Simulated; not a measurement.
ZnS:
```cif
data_SZn
_chemical_formula_sum 'Zn1 S1'
_space_group_name_H-M_alt 'P 1'
_space_group_IT_number 1
_cell_length_a 3.78754
_cell_length_b 3.78754
_cell_length_c 3.78754
_cell_angle_alpha 60.000
_cell_angle_beta 60.000
_cell_angle_gamma 60.000
loop_
_space_group_symop_operation_xyz
  'x, y, z'
loop_
_atom_site_label
_atom_site_type_symbol
_atom_site_fract_x
_atom_site_fract_y
_atom_site_fract_z
_atom_site_occupancy
Zn1 Zn 0.00000 0.00000 0.00000 1
S1 S 0.75000 0.75000 0.75000 1
```

Relaxed with PBEsol.

**Question.** Decompose the optical modes at the zone centre into irreducible representations, and say which are infrared and Raman allowed.

**Answer.** Point group -43m: Γ_opt = T2. Infrared: T2. Raman: T2.

**Question.** Assign frequencies (DFPT, DFT-PBEsol with PAW potentials; without the LO–TO term).

**Answer.** T2 279 cm⁻¹.

Space group F-43m (zinc blende). The cell was relaxed with PBEsol under the symmetry of its start; phonons on a q-mesh show no instability.

Potentials: the earlier of the program's two PAW sets. The files were generated under PBE; for other functionals the program regenerates the frozen cores, and for LDA and PBEsol the local potential too.
